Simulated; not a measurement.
AlFe$_{3}$Te$_{2}$:
```
CELL_PARAMETERS angstrom
      4.06901     0.00000     0.00000
     -2.03451     3.52387     0.00000
      0.00000     0.00000    36.00000
ATOMIC_POSITIONS crystal
  Fe 0.00000 0.00000 0.53336
  Fe 0.00000 0.00000 0.46664
  Fe 0.33333 0.66667 0.50000
  Al 0.66667 0.33333 0.50000
  Te 0.33333 0.66667 0.57002
  Te 0.33333 0.66667 0.42998
```
The run is spin-polarised; directions of the spins, atom by atom: ↑ ↑ ↑ 0 0 0.
Free-standing layer in the xy plane with vacuum along z and no interaction between images.

Relaxed with PBE.

Problem. All from the unnamed program at the PBE level (PAW), unless another level is named. Give the electronic character.

Solution. metallic.

Problem. And the work function?

Solution. 4.32 eV.

Space group P-6m2 (Fe3GeTe2-type). The layer was typed in or built on a layer type; whether it exists free-standing was not checked. Symmetry was held in the PBE relaxation; its stability against distortions is not shown here. Spin order of the final state: ferromagnetic, the only order run, not a proven ground state. No Hubbard U is applied. Spin–orbit coupling is left out wherever it is not named.

Potentials: the later of the program's two PAW sets.
